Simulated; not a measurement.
Input and command of a calculation (plane waves; scalar-relativistic PAW potentials unless the input names others):

```yaml
crystal:
  lattice:
    - [0.0, 0.0, -5.2933113643]
    - [-4.9512070603, -2.8585807291, 0.0]
    - [-1.0e-10, 5.7171614582, 0.0]
  atoms:
    - { symbol: Sb, position: [0.75, 0.6922490395, 0.6666666667] }
    - { symbol: Sb, position: [0.75, 0.0, 0.3589157061] }
    - { symbol: Sb, position: [0.75, 0.3077509605, 0.9744176272] }
    - { symbol: Sb, position: [0.25, 0.3333333333, 0.3333333333] }
    - { symbol: Sb, position: [0.25, 0.6666666667, 0.0] }
    - { symbol: As, position: [0.25, 0.0, 0.6666666667] }
basis:
  ecutwfc: 420
kpoints:
  mp_grid: { grid: [8, 12, 12] }
hamiltonian:
  xc: pbe
  dispersion: d3bj
  pseudopotentials: { kind: nc }
scf:
  occupations: { method: gaussian, width: 0.1 }
  max_iter: 60
output:
  forces: true
  eigenvalues: true
  stress: true
magnetization:
  spin_polarized: true
  spin_orbit: true
```

```bash
dft run input.yaml --threads 1 --pin off --max-ram 2560MiB --backend cpu --events-out ev --progress --plain --runs-dir out
```

Task: What will the program do with this input?

Result: The program refuses it, because of spin-orbit coupling on scalar files and without noncollinear: true (magnetization: not typed → {"spin_polarized": true, "spin_orbit": true}; hamiltonian.pseudopotentials: not typed → {"kind": "nc"}). Without those keys it is accepted.

Abridged log:
```
Error: 2 input errors — fix all and re-run
  1. inconsistent input (magnetization.spin_orbit, magnetization.noncollinear): true requires noncollinear: true — spin–orbit coupling acts on 2-spinor wavefunctions; set both flags
  2. inconsistent input (magnetization.spin_orbit, hamiltonian.pseudopotentials.kind): true requires a fully-relativistic hamiltonian.pseudopotentials.kind (nc_fr or paw_fr), or kind: all_electron without datasets and paw, which then solves Dirac's equation on LAPW. paw_fr resolves this project's PAW files (source: dft) by j as it reads them
```